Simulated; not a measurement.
Relaxed candidate structures of Fe:

A. Im-3m (No. 229), cI2, bcc (W type); a = b = c = 2.7870 Å, α = β = γ = 90.00°; Fe 2a (0.000, 0.000, 0.000); ferromagnetic

B. Fd-3m, origin choice 1 (No. 227), cF8, diamond type; a = b = c = 4.8047 Å, α = β = γ = 90.00°; Fe 8b (0.500, 0.500, 0.500); non-magnetic

C. I4/mmm (No. 139), tI2; a = b = 2.3936 Å, c = 3.5494 Å, α = β = γ = 90.00°; Fe 2a (0.000, 0.000, 0.000); antiferromagnetic in a cell of 2 atoms

D. Cmcm (No. 63), oS4; a = 2.415 Å, b = 4.252 Å, c = 3.873 Å, α = β = γ = 90.00°; close to P6₃/mmc at 0.1 Å; Fe 4c (0.000, 0.664, 0.250); antiferromagnetic in a cell of 4 atoms

E. I4₁/amd, origin choice 1 (No. 141), tI4; a = b = 4.4526 Å, c = 2.3947 Å, α = β = γ = 90.00°; Fe 4a (0.000, 0.000, 0.000); ferromagnetic

**Question.** Put the candidates in order of energy per atom, lowest first, for PBEsol (plane waves to 420 eV, PAW, scalar-relativistic).

**Answer.** D (reference, the lowest of the structures calculated here), A (+0.04 eV/atom), C (+0.07 eV/atom), E (+0.63 eV/atom), B (+1.33 eV/atom)

Each run could gain symmetry but not lose that of its start, so entries can be saddle points. From databases, or of a type measured for this composition: Im-3m, cI2, bcc (W type), ferromagnetic; Cmcm (nearly P6₃/mmc), oS4, antiferromagnetic in a cell of 4 atoms; the others are generated cells (placed on structure types, drawn at random, substituted or restacked) that were not matched to a known phase here. Each structure is listed in the lowest spin state found for it. Energies are at zero temperature and pressure, without zero-point motion. Spin states reached: ferromagnetic, non-magnetic, antiferromagnetic; non-magnetic ones ran without spin or lost their moments; spin orders were not searched systematically.
